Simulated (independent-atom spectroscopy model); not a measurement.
Simulated: specular X-ray reflectivity by Parratt recursion with Névot-Croce roughness and Henke factors; no beam divergence or background; θ is the grazing angle of incidence, not 2θ. Photon energy 17479.3 eV (λ = 0.7093 Å).

Task: A film of HfN lies on MgO (density 3.58 g/cm³, roughness 0.57 nm). What thickness, density and surface roughness give this curve?

(θ (°), log₁₀ R): (0.060, -0.02), (0.070, -0.03), (0.080, -0.03), (0.090, -0.03), (0.100, -0.04), (0.110, -0.04), (0.120, -0.05), (0.130, -0.06), (0.140, -0.06), (0.150, -0.07), (0.160, -0.08), (0.170, -0.09), (0.180, -0.11), (0.190, -0.13), (0.200, -0.16), (0.210, -0.23), (0.220, -0.38), (0.230, -0.62), (0.240, -0.81), (0.250, -1.06), (0.260, -1.10), (0.270, -1.36), (0.280, -1.43), (0.290, -1.45), (0.300, -1.86), (0.310, -1.66), (0.320, -1.77), (0.330, -2.24), (0.340, -1.93), (0.350, -2.00), (0.360, -2.59), (0.370, -2.25), (0.380, -2.16), (0.390, -2.72), (0.400, -2.72), (0.410, -2.36), (0.420, -2.66), (0.430, -3.38), (0.440, -2.69), (0.450, -2.65), (0.460, -3.35), (0.470, -3.32), (0.480, -2.83), (0.490, -3.05), (0.500, -4.28), (0.510, -3.29), (0.520, -3.06), (0.530, -3.52), (0.540, -4.54), (0.550, -3.37)

Result: The curve was made with thickness 49.7 nm, density 13.29 g/cm³ and roughness 0.95 nm. In a fit the fringe spacing fixes the thickness, the fringe contrast, and the critical angle where the film's is the higher one, the density, and the decay at high angle the roughness. Three successive clear minima on this grid, from 0.46° to 0.54°, give λ/(2Δsin θ) ≈ 51 nm without a refraction correction.
